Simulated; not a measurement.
**Vacancy hop by nudged elastic band: Rb₂GeF₆**

input.yaml:

```yaml
crystal:
  lattice:
    - [5.89197809, 6.3e-07, 0.0]
    - [-2.945989, 5.10260274, 0.0]
    - [0.0, 0.0, 9.698478]
  atoms:
    - { symbol: Rb, position: [0.32976329, 0.66692562, 0.34992152] }
    - { symbol: Rb, position: [0.66812534, 0.3282665, 0.15414148] }
    - { symbol: F, position: [0.13750842, 0.84799325, 0.10877042] }
    - { symbol: F, position: [0.14058057, 0.28185827, 0.10617958] }
    - { symbol: F, position: [0.71420273, 0.85446977, 0.10785387] }
    - { symbol: F, position: [0.85799096, 0.14608696, 0.39557251] }
    - { symbol: F, position: [0.85726585, 0.70870614, 0.39310488] }
    - { symbol: Ge, position: [0.00499725, 0.00020677, -0.00341216] }
    - { symbol: Rb, position: [0.32540499, 0.65794766, 0.84630591] }
    - { symbol: Rb, position: [0.66462314, 0.32528872, 0.65339528] }
    - { symbol: F, position: [0.13996951, 0.85423186, 0.60678928] }
    - { symbol: F, position: [0.14534233, 0.28918298, 0.60655667] }
    - { symbol: F, position: [0.70920002, 0.85424155, 0.60528641] }
    - { symbol: F, position: [0.85550368, 0.14862149, 0.8915676] }
    - { symbol: F, position: [0.28665943, 0.13772027, 0.88906231] }
    - { symbol: F, position: [0.84866975, 0.7069692, 0.8916729] }
    - { symbol: Ge, position: [-0.00850068, -0.00217069, 0.49704245] }
kpoints:
  mp_grid: { grid: [3, 3, 2] }
magnetization:
  spin_polarized: false
scf:
  occupations: { method: fermi_dirac, width: 0.1 }
hamiltonian:
  pseudopotentials: { kind: paw }
  xc: pbe
basis:
  ecutwfc: 420
neb:
  images: 3
  relax_end_points: true
  climbing: true
  f_tol: 0.1
  max_iterations: 40
  order_check: false
  final_atoms:
    - { symbol: Rb, position: [0.32976329, 0.66692562, 0.34992152] }
    - { symbol: Rb, position: [0.66812534, 0.3282665, 0.15414148] }
    - { symbol: F, position: [0.13750842, 0.84799325, 0.10877042] }
    - { symbol: F, position: [0.14058057, 0.28185827, 0.10617958] }
    - { symbol: F, position: [0.71420273, 0.85446977, 0.10785387] }
    - { symbol: F, position: [1.28911541, 0.14856808, 0.39140201] }
    - { symbol: F, position: [0.85726585, 0.70870614, 0.39310488] }
    - { symbol: Ge, position: [0.00499725, 0.00020677, -0.00341216] }
    - { symbol: Rb, position: [0.32540499, 0.65794766, 0.84630591] }
    - { symbol: Rb, position: [0.66462314, 0.32528872, 0.65339528] }
    - { symbol: F, position: [0.13996951, 0.85423186, 0.60678928] }
    - { symbol: F, position: [0.14534233, 0.28918298, 0.60655667] }
    - { symbol: F, position: [0.70920002, 0.85424155, 0.60528641] }
    - { symbol: F, position: [0.85550368, 0.14862149, 0.8915676] }
    - { symbol: F, position: [0.28665943, 0.13772027, 0.88906231] }
    - { symbol: F, position: [0.84866975, 0.7069692, 0.8916729] }
    - { symbol: Ge, position: [-0.00850068, -0.00217069, 0.49704245] }
```

The command:

```bash
dft run input.yaml --threads 4 --pin off --max-ram 8192MiB --backend cpu --events-out ev --progress --plain --runs-dir out
```

Origin of the cell: a database entry, scaled a little.

The cell is 1×1×2 cells of Rb2GeF6 with one F taken out; atom 6 (F) hops into the empty site, 2.53 Å away before the end points are relaxed. All atoms were shaken by about 0.02 Å first.

Output (shortened):

```
SCF iter   1: F=—  HF=-30564.569622 eV  Δρ=4.72e-3  dr2=1.94e-1  defer=27
SCF iter   2: F=—  HF=-30564.509318 eV  Δρ=4.87e-3  dr2=8.21e-2  defer=119
SCF iter   3: F=—  HF=-30564.500643 eV  Δρ=3.72e-3  dr2=4.68e-2  defer=110
[… 9 lines left out …]
SCF iter  13: F=—  HF=-30564.489088 eV  Δρ=1.37e-5  dr2=4.11e-7  defer=94
SCF iter  14: F=—  HF=-30564.489088 eV  Δρ=1.25e-5  dr2=3.11e-7  defer=94
SCF iter  15: F=-30564.489088 eV  HF=-30564.489088 eV  Δρ=4.66e-6  dr2=5.37e-8
NEB iter   1: max|band force component| = 5.763e1 eV/Å  barrier→ = 13.4146 eV  barrier← = 13.4145 eV  Δτ_max = 0.1980 Å  (81 SCF iters)
NEB iter   2: max|band force component| = 1.228e1 eV/Å  barrier→ = 2.9403 eV  barrier← = 2.9402 eV  Δτ_max = 0.2000 Å  (49 SCF iters)
NEB iter   3: max|band force component| = 7.876e0 eV/Å  barrier→ = 1.8948 eV  barrier← = 1.8947 eV  Δτ_max = 0.1944 Å  (49 SCF iters)
NEB iter   4: max|band force component| = 2.686e0 eV/Å  barrier→ = 0.9611 eV  barrier← = 0.9611 eV  Δτ_max = 0.1506 Å  (49 SCF iters)
NEB iter   5: max|band force component| = 1.640e0 eV/Å  barrier→ = 0.8194 eV  barrier← = 0.8193 eV  Δτ_max = 0.0871 Å  (43 SCF iters)
NEB iter   6: max|band force component| = 9.207e-1 eV/Å  barrier→ = 0.7702 eV  barrier← = 0.7702 eV  Δτ_max = 0.0703 Å  (36 SCF iters)
NEB iter   7: max|band force component| = 4.646e-1 eV/Å  barrier→ = 0.7414 eV  barrier← = 0.7413 eV  CI = image 2  Δτ_max = 0.0654 Å  (36 SCF iters)
NEB iter   8: max|band force component| = 2.384e-1 eV/Å  barrier→ = 0.7188 eV  barrier← = 0.7187 eV  CI = image 2  Δτ_max = 0.0326 Å  (38 SCF iters)
NEB iter   9: max|band force component| = 1.957e-1 eV/Å  barrier→ = 0.7095 eV  barrier← = 0.7094 eV  CI = image 2  Δτ_max = 0.0608 Å  (35 SCF iters)
NEB iter  10: max|band force component| = 1.276e-1 eV/Å  barrier→ = 0.6992 eV  barrier← = 0.6991 eV  CI = image 2  Δτ_max = 0.0388 Å  (36 SCF iters)
NEB iter  11: max|band force component| = 3.056e-2 eV/Å  barrier→ = 0.6956 eV  barrier← = 0.6955 eV  CI = image 2  Δτ_max = 0.0000 Å  (33 SCF iters)
--- NEB band (5 images, 11 band iterations, 485 SCF iterations, 155 more in tests of the images' electronic states and relaxations of end points) ---
  forward barrier  = 0.695620 eV
  backward barrier = 0.695535 eV
  lagrangian_above_aufbau_ev (what the smearing adds, to first order; not taken off the barriers): saddle image -0.084275 eV, end points -0.091027 and -0.091061 eV
  climbing image's point = of an order that was not read
  energies are F+E_penalty+E_count in eV, relative to image 0
  image     s (Å)  Δ vs image 0  max|band force component| (eV/Å)
      0    0.0000      0.000000                                 —
      1    0.9912      0.243444                          1.166e-2
  *   2    1.9827      0.695620                          3.056e-2
      3    2.9815      0.240224                          1.157e-2
      4    3.9802      0.000084                                 —
```

The converged band:

```tsv
image	path over all atoms (Å)	ΔF (eV)	F x	y	z (Å)
0	0.00	0.000	4.27	0.68	3.82
1	0.99	0.243	4.98	0.69	3.48
2	1.98	0.696	5.89	0.69	3.34
3	2.98	0.240	6.80	0.69	3.48
4	3.98	0.000	7.51	0.68	3.82
```

Highest image (2), forces in eV/Å:

```xyz
17
Lattice="5.892 0.000 0.000 -2.946 5.103 0.000 0.000 0.000 9.698" Properties=species:S:1:pos:R:3:forces:R:3 pbc="T T T" image=2
Rb   -0.004    3.380    3.446    0.001    0.008   -0.004
Rb    2.942    1.801    1.386    0.000    0.002    0.003
F    -1.638    4.462    1.076    0.001    0.003   -0.005
F    -0.004    1.672    0.906    0.000   -0.004   -0.007
F     1.630    4.462    1.075   -0.001    0.003   -0.005
F     5.888    0.692    3.344   -0.002    0.005   -0.009
F     2.942    3.068    3.973    0.000   -0.004    0.008
Ge   -0.004    0.071    0.012   -0.001    0.012    0.019
Rb   -0.004    3.415    8.243    0.000    0.002    0.011
Rb    2.942    1.707    6.468    0.000    0.010    0.007
F    -1.334    4.337    5.864   -0.030    0.004   -0.012
F    -0.003    1.506    5.869    0.000    0.001   -0.001
F     1.327    4.338    5.862    0.028    0.004   -0.011
F     4.568    0.763    8.643   -0.003   -0.007   -0.008
F     1.317    0.763    8.644    0.003   -0.007   -0.008
F     2.942    3.614    8.732    0.000   -0.008   -0.005
Ge   -0.003   -0.213    4.993    0.003   -0.025    0.026
```

Barrier of this path: 0.70 eV forwards, 0.70 eV backwards, after 11 band iterations.

Caveats: no moments, though an odd count or open d shells may carry them; the k mesh is coarse if the cell is a metal; a small cell with a neutral vacancy and no spin, whose shape can make like sites unlike; the cell is held at a rescaled volume, and strain moves barriers; the hop was drawn among near neighbours and need not be the easiest path; few images and a loose tolerance, and neither the top nor the ends were tested for their order.

It ran for 7 min on 4 threads of Arm Neoverse V2, with other jobs on the host, peak memory 1.6 GiB, from the program's own first density.
